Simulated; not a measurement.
Input:

Input:
```yaml
crystal:
  lattice:
    - [-2.0837662382, 2.0837662382, 9.9560147104]
    - [2.0837662382, -2.0837662382, 9.9560147104]
    - [2.0837662382, 2.0837662382, -9.9560147104]
  atoms:
    - { symbol: Ba, position: [0.5887937548, 0.5887937548, 0.0] }
    - { symbol: Ba, position: [0.4112062452, 0.4112062452, 0.0] }
    - { symbol: Zn, position: [0.0, 0.0, 0.0] }
    - { symbol: Zn, position: [0.25, 0.75, 0.5] }
    - { symbol: Zn, position: [0.75, 0.25, 0.5] }
    - { symbol: As, position: [0.1752081976, 0.1752081976, 0.0] }
    - { symbol: As, position: [0.8247918024, 0.8247918024, 0.0] }
    - { symbol: O, position: [0.5, 0.0, 0.5] }
    - { symbol: O, position: [0.0, 0.5, 0.5] }
kpoints:
  mp_grid: { grid: [9, 9, 9] }
hamiltonian:
  xc: r2scan
  pseudopotentials: { kind: paw }
scf:
  occupations: { method: gaussian, width: 0.01 }
relax:
  f_tol: 0.01
  max_steps: 60
  cell: { stress_tol: 0.015 }
output: { eigenvalues: true }
```

Output (shortened):

```
basis.fft_grid_basis auto: the FFT boxes are laid along the combinations [[1, 0, 1], [0, 1, 1], [0, 0, 1]] of the cell's own vectors, 4.168, 4.168 and 10.383 Å …
Pseudopotential: Ba, paw, valence charge 10
Pseudopotential: Zn, paw, valence charge 12
Pseudopotential: As, paw, valence charge 15
Pseudopotential: O, paw, valence charge 6
Functional definition: r2SCAN
Crystal: 9 atoms, lattice volume = 172.919 Å³
Basis set: ecut = 500 eV, 4405 PW (Γ), FFT grids on a1+a3, a2+a3, a3, exchange–correlation on 128×128×320 points (64 copies of the dense FFT grid, shifted against one another)
Bands: 59, of which v1, the nominal top of the filled ones, is band 49 counted from 1 (48 counted from 0)
Symmetry: 16 space group operations
Space group: I4/mmm (ITA 139), of the structure as read, at distance tolerance 5.6e-5 Å
k-points: 75 of 729
SCF 1 converged in 10 iterations: F = -32780.260225 eV  dr2 = 2.65e-8
relax step   1: F+E_penalty+E_count = -32780.26022529 eV  Δ(F+E_penalty+E_count) = +0.000e0 eV  max|allowed force component| = 1.600e-2 eV/Å  Δτ_max = 0.0000 Å  P = +0.018 GPa  Ω = 172.919 Å³  (10 SCF iters, dr2 threshold 1.00e-7 eV, accepted)
Crystal: 9 atoms, lattice volume = 173.469 Å³
SCF 2 converged in 8 iterations: F = -32780.257439 eV  dr2 = 2.04e-9
relax step   2: F+E_penalty+E_count = -32780.25743853 eV  Δ(F+E_penalty+E_count) = +2.787e-3 eV  max|allowed force component| = 1.668e-1 eV/Å  Δτ_max = 0.0169 Å  P = +0.009 GPa  Ω = 173.469 Å³  energy of the carried Pulay correction = -1.184e-4 eV  (8 SCF …
Crystal: 9 atoms, lattice volume = 172.988 Å³
SCF 3 converged in 11 iterations: F = -32780.260245 eV  dr2 = 7.57e-12
relax step   3: F+E_penalty+E_count = -32780.26024470 eV  Δ(F+E_penalty+E_count) = -1.941e-5 eV  max|allowed force component| = 1.945e-3 eV/Å  Δτ_max = 0.0016 Å  P = +0.012 GPa  Ω = 172.988 Å³  energy of the carried Pulay correction = -1.474e-5 eV  (11 SCF iters, accepted)
Crystal: 9 atoms, lattice volume = 172.993 Å³
SCF 4 converged in 4 iterations: F = -32780.260244 eV  dr2 = 1.52e-10
relax step   4: F+E_penalty+E_count = -32780.26024421 eV  Δ(F+E_penalty+E_count) = +4.910e-7 eV  max|allowed force component| = 1.470e-3 eV/Å  Δτ_max = 0.0001 Å  P = +0.010 GPa  Ω = 172.993 Å³  energy of the carried Pulay correction = -1.584e-5 eV  (4 SCF …
Crystal: 9 atoms, lattice volume = 172.993 Å³
SCF 5 converged in 5 iterations: F = -32780.260259 eV  dr2 = 2.91e-12
relax step   5: F+E_penalty+E_count = -32780.26025919 eV  Δ(F+E_penalty+E_count) = -1.498e-5 eV  max|allowed force component| = 1.470e-3 eV/Å  Δτ_max = 0.0000 Å  P = +0.010 GPa  Ω = 172.993 Å³  stress off target by 1.44e-2 GPa  SCF on the basis re-selected at …
SCF converged after 5 iterations
Stability not checked: this state was not tested for a lower state beside it, because too few of the mixer's solves of this state at the end of the SCF gave a …
Free energy (F): -32780.260259 eV
Harris-Foulkes:  -32780.260259 eV  (|F-HF|=1.46e-11)
Internal energy: -32780.260259 eV  (E = F + TS)
E sigma→0 (E₀):  -32780.260259 eV
Fermi energy:    10.340749 eV
--- Per-component energies (eV) ---
  E_band       = -391.769092
  E_kinetic    = 1292.165296
  E_local      = -10678.661637  (includes V_loc(G=0)·N_el)
  E_nonlocal   = 722.561216
  E_hartree    = 5003.391036
  E_xc         = -985.304757
  E_vxc        = -841.112755  (∫ρ·V_xc dr)
  E_paw        = -20070.552891  (= ΣΔE_a)
  E_vpaw       = -938.916506  (= ΣTr[D̂ρ^β])
  E_aug_tail   = 0.001848  (compensation charges beyond the density's cutoff)
  E_vtau       = 45.411392  (kinetic-family band-sum trace: ∫τ·v_τ [+ j·A + Jᵃ·Aᵃ] dr)
  E_ewald      = -8060.474649
  E_core_change = -3.385722  (= ΣΔE_core)
  E_smearing   =  0.000000  (= −TS)
  E_closure    = 0.000000  (closes the sum)
  Σ components = -32780.260259   (vs F -32780.260259, Δ=0.00e0)
--- Forces (eV/Å), atoms counted from 1 ---
  atom   1  Ba     0.00000000     0.00000000     0.00096758
  atom   2  Ba     0.00000000     0.00000000    -0.00096758
  atom   3  Zn     0.00000000     0.00000000     0.00000000
  atom   4  Zn     0.00000000     0.00000000     0.00000000
  atom   5  Zn     0.00000000     0.00000000     0.00000000
  atom   6  As     0.00000000     0.00000000     0.00147048
  atom   7  As     0.00000000     0.00000000    -0.00147048
  atom   8  O      0.00000000     0.00000000     0.00000000
  atom   9  O      0.00000000     0.00000000     0.00000000
  max |Σ_I F_I| component: 4.34e-19 eV/Å
--- Stress (GPa, compression-positive) ---
        0.014370       0.000000       0.000000
        0.000000       0.014370       0.000000
        0.000000       0.000000       0.000555
  P = ⅓ Tr σ = 0.0098 GPa (0.098 kbar)
--- Band table (eV; the first three rows and the last of 75) ---
  k-point 0: bands = ["-25.4079", "-25.4079", "-25.4072", "-25.4072", "-25.4008", "-25.4006", "-25.4002", "-25.3998", "-25.3949", "-25.3946", "-17.8602", "-17.7205", "-9.0819", "-8.1927", "-3.0444", "-2.6338", "-2.6338", "-2.6275", "-2.4198", "-2.4198", …
  k-point 1: bands = ["-25.4079", "-25.4078", "-25.4073", "-25.4072", "-25.4007", "-25.4006", "-25.4000", "-25.3997", "-25.3949", "-25.3946", "-17.8465", "-17.7109", "-9.0374", "-8.2524", "-3.1824", "-2.6412", "-2.6122", "-2.4904", "-2.4811", "-2.4539", …
  k-point 2: bands = ["-25.4081", "-25.4077", "-25.4076", "-25.4072", "-25.4005", "-25.4004", "-25.3995", "-25.3993", "-25.3950", "-25.3948", "-17.8120", "-17.6869", "-8.9201", "-8.3973", "-3.2860", "-2.8107", "-2.6626", "-2.5692", "-2.4104", "-2.3735", …
  k-point 74: bands = ["-25.4079", "-25.4078", "-25.4073", "-25.4072", "-25.4008", "-25.4006", "-25.4001", "-25.3997", "-25.3949", "-25.3946", "-17.8531", "-17.7158", "-9.0592", "-8.2235", "-2.9356", "-2.9244", "-2.6247", "-2.5027", "-2.4872", "-2.4117", …
--- Relaxed structure (4 steps of the walk, 3 accepted, 1 SCFs on fresh bases) ---
  F+E_penalty+E_count = -32780.26025919 eV   max|allowed force component| = 1.470e-3 eV/Å   (the final SCF, on the basis selected at the relaxed cell)
  cell:  # Å, volume = 172.9929 Å³
    - [-2.083876174405447, 2.083876174405447, 9.959197598396461]
    - [2.083876174405447, -2.083876174405447, 9.959197598396461]
    - [2.083876174405447, 2.083876174405447, -9.959197598396461]
  atoms:
    - { symbol: Ba, position: [0.5887121759569705, 0.5887121759569705, 0.0] }
    - { symbol: Ba, position: [0.41128782404302944, 0.41128782404302944, 0.0] }
    - { symbol: Zn, position: [0.0, 0.0, 0.0] }
    - { symbol: Zn, position: [0.25, 0.75, 0.5] }
    - { symbol: Zn, position: [0.75, 0.25, 0.5] }
    - { symbol: As, position: [0.17524665227863115, 0.17524665227863115, 0.0] }
    - { symbol: As, position: [0.8247533477213688, 0.8247533477213688, 0.0] }
    - { symbol: O, position: [0.5, 0.0, 0.5] }
    - { symbol: O, position: [0.0, 0.5, 0.5] }
```

Cost: very roughly 7 core-minutes on shared cores.

The workflow started from a Materials Project entry (that database holds measured and hypothetical structures alike); the Crystallography Open Database copy checked does not list it. Whether it is the stable phase at ambient conditions was not checked. The cell was relaxed with r²SCAN under the symmetry of its start; whether a distortion lowers the energy is not shown. Spin–orbit coupling is left out wherever it is not named.

Potentials: the later of the program's two PAW sets.

The program is a plane-wave DFT code.
